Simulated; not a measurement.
MoS2:
```
CELL_PARAMETERS angstrom
      1.56317     0.90250     5.99136
     -1.56317     0.90250     5.99136
      0.00000    -1.80500     5.99136
ATOMIC_POSITIONS crystal
  Mo 0.00002 0.00002 0.00002
  S  0.75298 0.75298 0.75298
  S  0.58030 0.58030 0.58030
```

This is the LDA-relaxed structure.

Q: All from the unnamed program at the LDA level (PAW), unless another level is named. Estimate the Born charges (a third of the trace).

A: Mo -1.05, S +0.49 to +0.56 e.

Q: Next, the static dielectric constant ε0 (ions relaxed, cell fixed)?

A: 15.9 (xx = yy), 7.84 (zz).

Space group R3m. Symmetry was held in the LDA relaxation; of distortions, only those at the zone centre were tested. The run is not spin-polarised. A crystal of weakly bound layers computed without a dispersion correction: the cell and the soft elastic constants depend strongly on that. Spin–orbit coupling is left out wherever it is not named.

Potentials: the later of the program's two PAW sets.
